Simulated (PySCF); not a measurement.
A molecule has these computed properties:

```
Item                                                                                               Result
---------------------------------------------------------------------------------------------  ----------
mean static polarisability (PBE/def2-TZVP, PySCF; gas phase, geometry PBE0-D3(BJ)/def2-SVP)    68.4 bohr³
mean static polarisability (ωB97X/def2-TZVP, PySCF; gas phase, geometry PBE0-D3(BJ)/def2-SVP)  64.7 bohr³
dipole moment (PBE/def2-TZVP, PySCF; gas phase, geometry PBE0-D3(BJ)/def2-SVP)                     2.03 D
highest occupied level (PBE/def2-TZVP, PySCF; gas phase, geometry PBE0-D3(BJ)/def2-SVP)          -6.56 eV
orbital gap (PBE/def2-TZVP, PySCF; gas phase, geometry PBE0-D3(BJ)/def2-SVP)                      2.83 eV
highest occupied level (ωB97X/def2-TZVP, PySCF; gas phase, geometry PBE0-D3(BJ)/def2-SVP)       -10.45 eV
orbital gap (ωB97X/def2-TZVP, PySCF; gas phase, geometry PBE0-D3(BJ)/def2-SVP)                    9.96 eV
dipole moment (ωB97X/def2-TZVP, PySCF; gas phase, geometry PBE0-D3(BJ)/def2-SVP)                   2.37 D
```

Question: Which substance is it?
(A) CH4Cl2Ge (SMILES [CH3][GeH]([Cl])[Cl])
(B) C3H10OSi2 (SMILES C[Si@H]1CO[C@H]1[SiH3])
(C) C2H3ClN2Si (SMILES Cl[SiH]1N=CC=N1)
(D) C4H9N (SMILES CN=C(C)C)

Answer: C, C2H3ClN2Si (SMILES Cl[SiH]1N=CC=N1). The others differ: C3H10OSi2 (SMILES C[Si@H]1CO[C@H]1[SiH3]) has orbital gap 4.94 eV (PBE/def2-TZVP, PySCF) and highest occupied level -5.53 eV (PBE/def2-TZVP, PySCF); C4H9N (SMILES CN=C(C)C) has orbital gap 4.43 eV (PBE/def2-TZVP, PySCF; gas phase, geometry PBE-D3(BJ)/def2-SVP) and highest occupied level -5.42 eV (PBE/def2-TZVP, PySCF; gas phase, geometry PBE-D3(BJ)/def2-SVP); CH4Cl2Ge (SMILES [CH3][GeH]([Cl])[Cl]) has orbital gap 5.96 eV (PBE/def2-TZVP, PySCF; gas phase, geometry r2SCAN-D4/def2-SVP) and dipole moment 2.67 D (PBE/def2-TZVP, PySCF; gas phase, geometry r2SCAN-D4/def2-SVP).
